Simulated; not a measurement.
Values for one crystal, relaxed and computed with an electronic-structure code at the r²SCAN level (PAW); other levels are named.

- Volume per atom: 8.17 Å³
- Electronic character: metallic (no gap)
- Hill bulk and shear moduli: 264 and 250 GPa
- Debye temperature from the elastic constants: 1270 K
- Density of states at the Fermi level: 0.12 states/eV per atom (mean over ±0.08 eV)
- Bulk modulus (Birch–Murnaghan fit): 266 GPa
- Elastic constants (relaxed ions, GPa): C11 = 439, C12 = 177, C44 = 385

**Question.** Which compound is it?
A) YGe, P-6m2 (Y on 1a, Ge on 1f)
B) TaF3, ReO3 type
C) SiC, rock salt
D) FeO, rock salt

**Answer.** C, SiC, rock salt

Space group Fm-3m (rock salt). This is a known high-pressure phase of the composition, computed here at zero pressure and temperature. The r²SCAN relaxation started from a monoclinic cell of the tenorite type and ended in rock salt; the stability of this structure against distortions is not shown here. The volume moved by -27 % from the start of the relaxation. Its formation energy is positive at this level, so at zero pressure the crystal is at best metastable. As this level gives no gap, shear constants depend on the k-mesh and smearing (Fermi–Dirac, 0.1 eV here).

Potentials: the later of the program's two PAW sets.
